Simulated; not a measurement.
Input file for the unnamed code:

Unnamed-code input:
```yaml
crystal:
  lattice:
    - [6.3011722567, 0.0, 0.0]
    - [-3.1505861283, 5.4569752479, 0.0]
    - [0.0, 0.0, 5.9409495805]
  atoms:
    - { symbol: La, position: [0.6666666667, 0.3333333333, 0.25] }
    - { symbol: La, position: [0.3333333333, 0.6666666667, 0.75] }
    - { symbol: Ti, position: [0.0, 0.0, 0.5] }
    - { symbol: Ti, position: [0.0, 0.0, 0.0] }
    - { symbol: Ge, position: [0.1977027056, 0.8022972944, 0.25] }
    - { symbol: Ge, position: [0.8022972944, 0.1977027056, 0.75] }
    - { symbol: Ge, position: [0.3954054112, 0.1977027056, 0.75] }
    - { symbol: Ge, position: [0.6045945888, 0.8022972944, 0.25] }
    - { symbol: Ge, position: [0.1977027056, 0.3954054112, 0.25] }
    - { symbol: Ge, position: [0.8022972944, 0.6045945888, 0.75] }
kpoints:
  mp_grid: { grid: [8, 8, 7] }
hamiltonian:
  xc: r2scan
  pseudopotentials: { kind: paw }
scf:
  occupations: { method: gaussian, width: 0.05 }
relax:
  f_tol: 0.01
  max_steps: 60
  cell: { stress_tol: 0.008 }
output: { eigenvalues: true }
```

Output (shortened):

```
Relaxation: its limit of steps is 60 (relax.max_steps)
Pseudopotentials: kind: paw
Pseudopotential: La, paw, valence charge 11
Pseudopotential: Ti, paw, valence charge 12
Pseudopotential: Ge, paw, valence charge 14
Functional definition: r2SCAN
Crystal: 10 atoms, lattice volume = 204.282 Å³
Basis set: ecut = 500 eV, 5229 PW (Γ), exchange–correlation on 192×192×180 points (64 copies of the dense FFT grid, shifted against one another)
Bands: 78, of which v1, the nominal top of the filled ones, is band 65 counted from 1 (64 counted from 0)
Symmetry: 24 space group operations
Space group: P63/mmc (ITA 194), of the structure as read, at distance tolerance 5.9e-5 Å
k-points: 40 of 448
PAW frozen core: La, regenerated for the run's functional
PAW frozen core: Ti, regenerated for the run's functional
PAW frozen core: Ge, regenerated for the run's functional
Initial wavefunctions: pseudopotential atomic-orbital guess
Eigensolver: davidson
Functional: x = r2scan, c = r2scan; τ floored in thin density (d = 2e-4 eV/Å³)
all-band conjugate gradients solve this SCF's bands
SCF 1 converged in 9 iterations: F = -43363.347106 eV  dr2 = 3.23e-8
relax step   1: F+E_penalty+E_count = -43363.34710589 eV  Δ(F+E_penalty+E_count) = +0.000e0 eV  max|allowed force component| = 2.527e-2 eV/Å  Δτ_max = 0.0000 Å  P = -0.010 GPa  Ω = 204.282 Å³  (9 SCF iters, dr2 threshold 1.00e-7 eV, accepted)
density extrapolation: transplant  |δρ|_rms = 2.987e-2 e/Å³  SAD shift = 1.909e-2 e/Å³
Crystal: 10 atoms, lattice volume = 204.377 Å³
Initial density: handed on by an earlier stage of this run
Initial wavefunctions: those handed on with the density
SCF 2 converged in 6 iterations: F = -43363.347188 eV  dr2 = 8.36e-8
relax step   2: F+E_penalty+E_count = -43363.34718780 eV  Δ(F+E_penalty+E_count) = -8.192e-5 eV  max|allowed force component| = 1.263e-2 eV/Å  Δτ_max = 0.0026 Å  P = -0.001 GPa  Ω = 204.377 Å³  energy of the carried Pulay correction = -3.652e-5 eV  (6 SCF …
density extrapolation: transplant  |δρ|_rms = 2.987e-2 e/Å³  SAD shift = 7.403e-3 e/Å³
Crystal: 10 atoms, lattice volume = 204.318 Å³
SCF 3 converged in 6 iterations: F = -43363.347494 eV  dr2 = 7.33e-9
relax step   3: F+E_penalty+E_count = -43363.34749435 eV  Δ(F+E_penalty+E_count) = -3.065e-4 eV  max|allowed force component| = 1.069e-3 eV/Å  Δτ_max = 0.0010 Å  P = +0.000 GPa  Ω = 204.318 Å³  energy of the carried Pulay correction = -1.403e-5 eV  (6 SCF …
Crystal: 10 atoms, lattice volume = 204.318 Å³
Initial wavefunctions: pseudopotential atomic-orbital guess (no wavefunctions were taken with the density)
SCF 4 converged in 7 iterations: F = -43363.347511 eV  dr2 = 3.70e-13
relax step   4: F+E_penalty+E_count = -43363.34751149 eV  Δ(F+E_penalty+E_count) = -1.714e-5 eV  max|allowed force component| = 1.084e-3 eV/Å  Δτ_max = 0.0000 Å  P = +0.000 GPa  Ω = 204.318 Å³  stress off target by 5.81e-3 GPa  SCF on the basis re-selected at …
SCF converged after 7 iterations
Free energy (F): -43363.347511 eV
Harris-Foulkes:  -43363.347511 eV  (|F-HF|=7.28e-12)
Internal energy: -43363.344878 eV  (E = F + TS)
E sigma→0 (E₀):  -43363.346195 eV
Entropy (-TS):   -0.002633 eV (-0.263 meV/atom)
Fermi energy:    12.499171 eV
--- Per-component energies (eV) ---
  E_band       = -1040.521516
  E_kinetic    = 1601.461991
  E_local      = -16229.820698  (includes V_loc(G=0)·N_el)
  E_nonlocal   = 2721.083772
  E_hartree    = 7122.872749
  E_xc         = -870.858918
  E_vxc        = -1002.242127  (∫ρ·V_xc dr)
  E_paw        = -25191.020227  (= ΣΔE_a)
  E_vpaw       = -2434.505205  (= ΣTr[D̂ρ^β])
  E_aug_tail   = 0.000291  (compensation charges beyond the density's cutoff)
  E_vtau       = 57.754967  (kinetic-family band-sum trace: ∫τ·v_τ [+ j·A + Jᵃ·Aᵃ] dr)
  E_ewald      = -12510.179353
  E_core_change = -6.884484  (= ΣΔE_core)
  E_smearing   = -0.002633  (= −TS)
  E_closure    =  0.000000  (closes the sum)
  Σ components = -43363.347511   (vs F -43363.347511, Δ=0.00e0)
--- Forces (eV/Å), atoms counted from 1 ---
  atom   1  La     0.00000000     0.00000000     0.00000000
  atom   2  La     0.00000000     0.00000000     0.00000000
  atom   3  Ti     0.00000000     0.00000000     0.00000000
  atom   4  Ti     0.00000000     0.00000000     0.00000000
  atom   5  Ge    -0.00093881     0.00054202     0.00000000
  atom   6  Ge     0.00093881    -0.00054202     0.00000000
  atom   7  Ge    -0.00093881    -0.00054202     0.00000000
  atom   8  Ge     0.00093881     0.00054202     0.00000000
  atom   9  Ge     0.00000000    -0.00108404     0.00000000
  atom  10  Ge     0.00000000     0.00108404     0.00000000
  max |Σ_I F_I| component: 2.83e-17 eV/Å
--- Stress (GPa, compression-positive) ---
        0.003408       0.000000       0.000000
        0.000000       0.003408       0.000000
        0.000000       0.000000      -0.005814
  P = ⅓ Tr σ = 0.0003 GPa (0.003 kbar)
  The stress holds the Pulay correction. Without it, at fixed plane waves, as pw.x and ABINIT print it: P = -0.0611 GPa
  The stress includes an estimate of the error left by incomplete SCF convergence (largest component 0.0000 GPa).
--- Band table (eV; the first three rows and the last of 40) ---
  k-point 0: bands = ["-46.8356", "-46.8014", "-22.1723", "-22.0999", "-22.0999", "-22.0610", "-22.0610", "-21.8491", "-21.3626", "-21.3462", "-12.6397", "-12.6291", "-12.6036", "-12.6036", "-12.5981", "-12.5981", "-12.5580", "-12.5457", "-12.5106", …
  k-point 1: bands = ["-46.8339", "-46.8031", "-22.1567", "-22.0980", "-22.0980", "-22.0629", "-22.0629", "-21.8655", "-21.3617", "-21.3469", "-12.6391", "-12.6296", "-12.6033", "-12.6033", "-12.5984", "-12.5984", "-12.5570", "-12.5460", "-12.5107", …
  k-point 2: bands = ["-46.8292", "-46.8079", "-22.1126", "-22.0926", "-22.0926", "-22.0683", "-22.0683", "-21.9111", "-21.3592", "-21.3490", "-12.6376", "-12.6311", "-12.6025", "-12.6025", "-12.5991", "-12.5991", "-12.5544", "-12.5470", "-12.5110", …
  k-point 39: bands = ["-46.8223", "-46.8147", "-22.0852", "-22.0850", "-22.0764", "-22.0763", "-22.0481", "-21.9763", "-21.3528", "-21.3524", "-12.6333", "-12.6331", "-12.5973", "-12.5972", "-12.5936", "-12.5932", "-12.5484", "-12.5480", "-12.5141", …
  band table: 78 of 78 bands, residual norms ≤ 1.0e-3 eV
--- Relaxed structure (3 steps of the walk, 3 accepted, 1 SCFs on fresh bases) ---
  F+E_penalty+E_count = -43363.34751149 eV   max|allowed force component| = 1.084e-3 eV/Å   (the final SCF, on the basis selected at the relaxed cell)
to start a new deck from the relaxed geometry:
  cell:  # Å, volume = 204.3182 Å³
    - [6.296726273213546, -2.884710758509636e-11, 0.0]
    - [-3.1483631365817906, 5.453124913294268, 0.0]
    - [0.0, 0.0, 5.950407422627765]
  atoms:
    - { symbol: La, position: [0.6666666666666667, 0.33333333333333326, 0.24999999999999997] }
    - { symbol: La, position: [0.33333333333333326, 0.6666666666666666, 0.7499999999999999] }
    - { symbol: Ti, position: [0.0, 0.0, 0.49999999999999994] }
    - { symbol: Ti, position: [0.0, 0.0, 0.0] }
    - { symbol: Ge, position: [0.19755687815336404, 0.8024431218466358, 0.24999999999999997] }
    - { symbol: Ge, position: [0.8024431218466357, 0.197556878153364, 0.7499999999999999] }
    - { symbol: Ge, position: [0.39511375630672807, 0.19755687815336404, 0.7499999999999999] }
    - { symbol: Ge, position: [0.6048862436932719, 0.802443121846636, 0.24999999999999997] }
    - { symbol: Ge, position: [0.19755687815336406, 0.3951137563067281, 0.24999999999999997] }
    - { symbol: Ge, position: [0.8024431218466357, 0.6048862436932719, 0.7499999999999999] }
```

Cost: roughly 4 core-minutes on shared cores.

Space group P6_3/mmc. The workflow started from a Materials Project entry (that database holds measured and hypothetical structures alike); the Crystallography Open Database copy checked does not list it. Its standing as an ambient phase is unchecked. Symmetry was held in the r²SCAN relaxation; its stability against distortions is not shown here. No spin polarisation was allowed. Spin–orbit coupling is left out wherever it is not named.

Potentials: the later of the program's two PAW sets.

The unnamed code is a plane-wave DFT program.
